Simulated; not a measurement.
Input and command of a calculation (plane waves; scalar-relativistic PAW potentials unless the input names others):

```yaml
crystal:
  lattice:
    - [4.4515928022, 0.0, 0.0]
    - [0.0, 4.4515928022, 0.0]
    - [0.0, 0.0, 4.4515928022]
  atoms:
    - { symbol: Sc, position: [0.5, 0.0, 0.5] }
    - { symbol: Sc, position: [0.0, 0.5, 0.5] }
    - { symbol: Sc, position: [0.5, 0.5, 0.0] }
    - { symbol: B, position: [0.0, 0.0, 0.0] }
basis:
  ecutwfc: "29.4 Ry"
kpoints:
  mp_grid: { grid: [5, 5, 5] }
hamiltonian:
  xc: pbe
scf:
  occupations: { method: gaussian, width: 0.1 }
output:
  forces: true
  eigenvalues: true
  stress: true
```

```bash
dft run input.yaml --threads 1 --pin off --max-ram 1331MiB --backend cpu --events-out ev --progress --plain --runs-dir out
```

Abridged log:
```
Warning: basis.ecutwfc = 400.00737781 eV is below the records' recommended 420 eV, and the density's cutoff is lower with it unless basis.ecutrho_ratio is high enough to keep the records' density cutoff: compare with a run at a higher cutoff
Pseudopotentials: kind: paw
Pseudopotential: Sc, paw, valence charge 11, recommended cutoff 420 eV (normal)
Pseudopotential: B, paw, valence charge 3, recommended cutoff 420 eV (normal)
Functional definition: PBE
Crystal: 4 atoms, lattice volume = 88.216 Å³
Basis set: ecut = 400.00737781 eV, 1575 PW (Γ), exchange–correlation on 60×60×60 points (8 copies of the dense FFT grid, shifted against one another)
Bands: 22, of which v1, the nominal top of the filled ones, is band 18 counted from 1 (17 counted from 0)
Symmetry: 48 space group operations
Space group: Pm-3m (ITA 221), of the structure as read, at distance tolerance 4.5e-5 Å
k-points: 10 of 125
Initial density: superposition of atomic densities (neutral atoms: chi_scale 0, normalization atom), corrected by the library's trained network
Initial wavefunctions: pseudopotential atomic-orbital guess
Functional: x = pbe(κ = 0.804, μ = 0.21951497), c = pbe(β = 0.06672455)
SCF iter   1: F=—  HF=-6561.588247 eV  |F-HF|=—  |Δ(HF+E_count)|=         —  Δρ=3.94e-3  dr2=4.28e-2  ethr=1.77e-3  ⟨swp⟩=3.8  Hψ=1825  notcnv=0
automatic band count: the SCF goes on with 26 bands, as 22 were too few: the levels above may hold too much charge
SCF iter   2: F=—  HF=-6561.580638 eV  |F-HF|=—  |Δ(HF+E_count)|=   7.61e-3  Δρ=2.69e-3  dr2=2.01e-2  ethr=1.19e-4  ⟨swp⟩=1.0  Hψ=340  notcnv=0
SCF iter   3: F=—  HF=-6561.573774 eV  |F-HF|=—  |Δ(HF+E_count)|=   6.86e-3  Δρ=4.82e-4  dr2=5.03e-4  ethr=5.58e-5  ⟨swp⟩=2.0  Hψ=288  notcnv=0
SCF iter   4: F=—  HF=-6561.573616 eV  |F-HF|=—  |Δ(HF+E_count)|=   1.58e-4  Δρ=9.70e-5  dr2=7.81e-6  ethr=1.40e-6  ⟨swp⟩=2.1  Hψ=302  notcnv=0
SCF iter   5: F=—  HF=-6561.573537 eV  |F-HF|=—  |Δ(HF+E_count)|=   7.93e-5  Δρ=1.87e-5  dr2=3.42e-7  ethr=2.17e-8  ⟨swp⟩=2.1  Hψ=328  notcnv=0
SCF iter   6: F=-6561.573537 eV  HF=-6561.573537 eV  |F-HF|=4.25e-9  |Δ(HF+E_count)|=   8.10e-8  Δρ=4.31e-6  dr2=1.35e-8  ethr=2.78e-10  ⟨swp⟩=6.8  Hψ=915  notcnv=0
SCF 1 converged in 6 iterations: F = -6561.573537 eV  dr2 = 1.35e-8
SCF converged after 6 iterations
Free energy (F): -6561.573537 eV
Harris-Foulkes:  -6561.573537 eV  (|F-HF|=4.25e-9)
Internal energy: -6561.519939 eV  (E = F + TS)
E sigma→0 (E₀):  -6561.546738 eV
Entropy (-TS):   -0.053598 eV (-13.399 meV/atom)
Fermi energy:    8.422076 eV
--- Forces (eV/Å), atoms counted from 1 ---
  atom   1  Sc     0.00000000     0.00000000     0.00000000
  atom   2  Sc     0.00000000     0.00000000     0.00000000
  atom   3  Sc     0.00000000     0.00000000     0.00000000
  atom   4  B      0.00000000     0.00000000     0.00000000
--- Stress (GPa, compression-positive) ---
      -11.077513       0.000000       0.000000
        0.000000     -11.077513       0.000000
        0.000000       0.000000     -11.077513
  P = ⅓ Tr σ = -11.0775 GPa (-110.775 kbar)
```

Apart from outputs and empty bands, the input differs from a reference run on usual settings in basis.ecutwfc: 420 → "29.4 Ry"; kpoints.mp_grid.grid: [10, 10, 10] → [5, 5, 5]. The reference, at the same geometry (not necessarily relaxed), gave pressure -11.14 GPa, largest force 0.000 eV/Å, no gap on the mesh. This run converged in 6 SCF iterations (reference: 6) with an energy at zero smearing 7.06 meV/atom above the reference's, pressure -11.08 GPa, largest force 0.000 eV/Å, no gap on the mesh. Its k mesh and cutoff are looser than usual, and the result moved.

Time and hardware: of two timed runs behind this (inputs of 4 atoms), the shorter took 3 s of wall time and the longer 13 s, on one thread (processor not recorded). For example: PBE single point, 13 s. The program was a development build.
